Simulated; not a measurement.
## Ga started on a Si site next to a N vacancy in β-Si3N4, 41 atoms, charge +1

Computed with an electronic-structure code, DFT, PBEsol, PAW, plane waves.

Command:

```sh
dft run in.yaml --threads 2 --pin off --max-ram 20900MiB --runs-dir r --events-out ev --progress --plain --backend cuda --devices 0, --max-vram 18GiB
```

The input less its lattice and atoms (starting moments on atoms near the defect: 3 μB in all):

```yaml
crystal:
  symmetry: { detect: false }
kpoints:
  mp_grid: { grid: [1, 1, 1], shift: [0.25, 0.25, 0.25] }
hamiltonian:
  xc: pbesol
total_charge: 1
magnetization:
  spin_polarized: true
scf:
  occupations: { method: fermi_dirac, width: 0.01 }
relax:
  f_tol: 0.03
  max_steps: 80
  escape_saddle: false
  adjacent_minimum: "off"
output:
  forces: true
  eigenvalues: true
  populations: true
  charged_corrections: { epsilon: 8 }
```

Start:

```xyz
41
Lattice="7.6247 0.0000 0.0000 -3.8124 6.6032 0.0000 0.0000 0.0000 8.7313" Properties=species:S:1:pos:R:3 pbc="T T T"
Si   -1.5962    5.0469    0.7368
Si   -1.6231    5.0636    3.6190
Si   -1.6077    5.0569    6.5372
Si    0.2572    2.6398    0.7356
Si    0.2276    2.6719    6.5616
Si    1.3887    5.4206    0.6895
Si    1.3527    5.4775    3.5909
Si    1.3686    5.4985    6.5603
Si    5.4466    1.5254    2.1998
Si    5.4301    1.5293    5.1205
Si    5.3982    1.5371    8.0124
Si    3.5989    3.9200    2.1732
Si    3.5864    3.9084    5.0524
Si    3.5908    3.9366    8.0021
Si    2.4261    1.1361    2.1745
Si    2.4400    1.1135    5.1114
Si    2.4477    1.1040    7.9911
Ga    0.2443    2.6826    3.6120
N    -0.0168    4.3884    0.7427
N     0.0428    4.4611    6.5239
N     3.8037    2.2023    2.1845
N     3.8149    2.1842    5.0796
N     3.7977    2.2123    8.0117
N     2.4006    0.2104    0.7155
N     2.4059    0.2022    3.6325
N     2.4531    0.2029    6.5239
N     6.2727    1.9704    0.6943
N     6.2388    1.9751    3.6126
N     6.2543    1.9519    6.5273
N     2.7641    4.4418    0.7083
N     2.7862    4.4271    3.6181
N     2.7645    4.4500    6.5276
N     1.4247    6.3744    2.2215
N     1.4185    6.4141    5.1097
N     1.3967    6.4108    7.9781
N    -2.4166    4.6171    2.1925
N    -2.4527    4.6043    5.1267
N    -2.4539    4.6421    8.0229
N     1.0427    2.2316    2.1860
N     0.9715    2.1788    5.0648
N     1.0427    2.1719    8.0043
```

Steps:

| step | energy less the first (eV) | largest force component (eV/Å) |
| --- | --- | --- |
| start | 0.000 | 4.884 |
| 1 | -1.223 | 2.271 |
| 2 | -1.952 | 0.514 |
| 3 | -2.033 | 0.188 |
| 4 | -2.039 | 0.124 |
| 5 | -2.044 | 0.070 |
| 6 | -2.046 | 0.028 |
| 7 | -2.046 | 0.028 |

A structure on the way, about -2.04 eV from the start:

```xyz
41
Lattice="7.6247 0.0000 0.0000 -3.8124 6.6032 0.0000 0.0000 0.0000 8.7313" Properties=species:S:1:pos:R:3 pbc="T T T"
Si   -1.6005    5.0507    0.7133
Si   -1.7872    5.1478    3.6313
Si   -1.6003    5.0513    6.5525
Si    0.2315    2.6558    0.7069
Si    0.2307    2.6546    6.5591
Si    1.3638    5.4465    0.7102
Si    1.5334    5.6016    3.6317
Si    1.3637    5.4454    6.5550
Si    5.4114    1.5770    2.1654
Si    5.4115    1.5751    5.0988
Si    5.4050    1.5368    7.9979
Si    3.5483    3.8863    2.1478
Si    3.5499    3.8864    5.1164
Si    3.5878    3.9154    7.9979
Si    2.4717    1.1363    2.1326
Si    2.4719    1.1370    5.1319
Si    2.4406    1.1401    7.9986
Ga    0.2928    2.5599    3.6319
N    -0.0051    4.3809    0.7988
N    -0.0060    4.3787    6.4688
N     3.8157    2.1991    2.1619
N     3.8164    2.1992    5.1022
N     3.8070    2.2023    7.9993
N     2.4454    0.1641    0.7072
N     2.4351    0.2002    3.6325
N     2.4462    0.1652    6.5579
N     6.2544    1.9859    0.7154
N     6.1636    2.0201    3.6326
N     6.2538    1.9844    6.5489
N     2.7767    4.4425    0.7119
N     2.7505    4.4114    3.6331
N     2.7762    4.4401    6.5529
N     1.4130    6.4259    2.1512
N     1.4102    6.4240    5.1129
N     1.3793    6.3999    7.9980
N    -2.4858    4.6326    2.1679
N    -2.4830    4.6327    5.0960
N    -2.4372    4.5954    7.9979
N     1.1234    2.1695    2.0619
N     1.1226    2.1706    5.2026
N     1.0346    2.1654    7.9981
```

End:

```
Si Ga N
1.0
     7.62472    0.00000    0.00000
    -3.81236    6.60320    0.00000
     0.00000    0.00000    8.73130
Si Ga N
17 1 23
Direct
  0.17299 0.76528 0.08174
  0.15455 0.78023 0.41590
  0.17296 0.76528 0.75041
  0.23109 0.40215 0.08101
  0.23094 0.40191 0.75109
  0.59135 0.82418 0.08144
  0.62744 0.84877 0.41598
  0.59118 0.82401 0.75071
  0.82888 0.23807 0.24789
  0.82877 0.23782 0.58403
  0.82487 0.23205 0.91600
  0.75958 0.58781 0.24596
  0.75973 0.58777 0.58603
  0.76711 0.59249 0.91602
  0.40955 0.17261 0.24441
  0.40969 0.17275 0.58756
  0.40604 0.17275 0.91611
  0.23564 0.39663 0.41595
  0.33107 0.66338 0.09171
  0.33070 0.66303 0.74066
  0.66678 0.33247 0.24833
  0.66690 0.33246 0.58371
  0.66586 0.33309 0.91610
  0.33326 0.02522 0.08115
  0.33253 0.03065 0.41600
  0.33333 0.02532 0.75095
  0.97040 0.30123 0.08188
  0.96105 0.30220 0.41605
  0.97022 0.30073 0.75013
  0.70021 0.67176 0.08160
  0.69650 0.66859 0.41607
  0.70019 0.67166 0.75049
  0.67166 0.97250 0.24636
  0.67112 0.97224 0.58564
  0.66555 0.96846 0.91604
  0.02468 0.70065 0.24840
  0.02504 0.70059 0.58351
  0.02868 0.69642 0.91602
  0.31142 0.32937 0.23664
  0.31174 0.32978 0.59531
  0.29973 0.32825 0.91604
```

The run converged.

Time: 34 s of wall time on one NVIDIA H100 with 2 processor threads, on a host shared with other runs; peak host memory 1.4 GiB.

Task: How much energy did the relaxation gain, and which atom moved most?

Result: 2.05 eV in 7 steps, from a start with small random displacements; atom 7 (Si) moved 0.24 Å, the median atom 0.04 Å (drift of the whole cell removed).

The moment started at 3 μB and ended at 1.0 μB; no other spin state is shown. The one k point has no symmetry partners, which can distort the end along one axis.
